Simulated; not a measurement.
A starting guess for Tm:

```xyz
2
Lattice="3.5400 0.0000 0.0000 -1.7700 3.0657 0.0000 0.0000 0.0000 5.5578" Properties=species:S:1:pos:R:3 pbc="T T T"
Tm     0.0000     2.0438     4.1684
Tm     1.7700     1.0219     1.3895
```
Starting moments (μB, in the order of the atoms Tm Tm): 2.0 2.0.

Problem. What pressure does plane-wave PAW LDA find here?

Solution. -1.4 GPa.

Problem. Cell and atoms are relaxed under the start's symmetry. What changes?

Solution. The volume shrinks by 5.9 % and the energy changes by -16 meV/atom; space group P6_3/mmc. Structure at the end of this first relaxation, on a coarse k-mesh:
```xyz
2
Lattice="3.4145 0.0000 0.0000 -1.7073 2.9571 0.0000 0.0000 0.0000 5.6236" Properties=species:S:1:pos:R:3 pbc="T T T"
Tm     0.0000     1.9714     4.2177
Tm     1.7073     0.9857     1.4059
```

The LDA relaxation kept the symmetry of its start. The runs shown start from the moments given; the last run of the workflow is ferromagnetic, chosen from 2 collinear starts compared on coarse meshes (ties went to the first, and starts can fall back to one state), not a proven ground state. Textbook magnetic order: modulated, then ferrimagnetic on cooling. Caveat: open 4f shells can settle in a state that is not the lowest. No Hubbard U is applied, and the 4f bands lie at the Fermi level: the spin moment ends at 1.1 μB per atom, not near the 2 μB of trivalent Tm (4f12), so the pressure and the relaxed cell belong to this LDA state and not to the real metal's 4f shell. Spin–orbit coupling is left out wherever it is not named.

Potentials: the later of the program's two PAW sets.
